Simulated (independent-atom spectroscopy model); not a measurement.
# X-ray reflectivity of In / InP

Calculated: specular X-ray reflectivity by Parratt recursion with Névot-Croce roughness and Henke factors; no beam divergence or background; θ is the grazing angle of incidence, not 2θ. Photon energy 8047.8 eV; layers from the top.

```
layer  density (g/cm³)  thickness (nm)  roughness of its top (nm)
   In             6.78            4.67                       0.57
  InP             4.81       substrate                       0.63
```

(θ (°), log₁₀ R): (0.100, -0.03), (0.150, -0.04), (0.200, -0.07), (0.250, -0.11), (0.300, -0.29), (0.350, -0.72), (0.400, -1.00), (0.450, -1.22), (0.500, -1.43), (0.550, -1.64), (0.600, -1.84), (0.650, -2.04), (0.700, -2.25), (0.750, -2.46), (0.800, -2.69), (0.850, -2.91), (0.900, -3.13), (0.950, -3.33), (1.000, -3.49), (1.050, -3.60), (1.100, -3.66), (1.150, -3.70), (1.200, -3.73), (1.250, -3.77), (1.300, -3.82), (1.350, -3.88), (1.400, -3.96), (1.450, -4.05), (1.500, -4.15), (1.550, -4.28), (1.600, -4.41), (1.650, -4.56), (1.700, -4.72), (1.750, -4.89), (1.800, -5.05), (1.850, -5.21), (1.900, -5.34), (1.950, -5.44), (2.000, -5.51), (2.050, -5.56)

The reflectivity stays below one half from 0.35° on. Away from its ends the grid shows no minima deeper than 0.02 in log₁₀ R, and log₁₀ R is -5.6 at 2.05°.
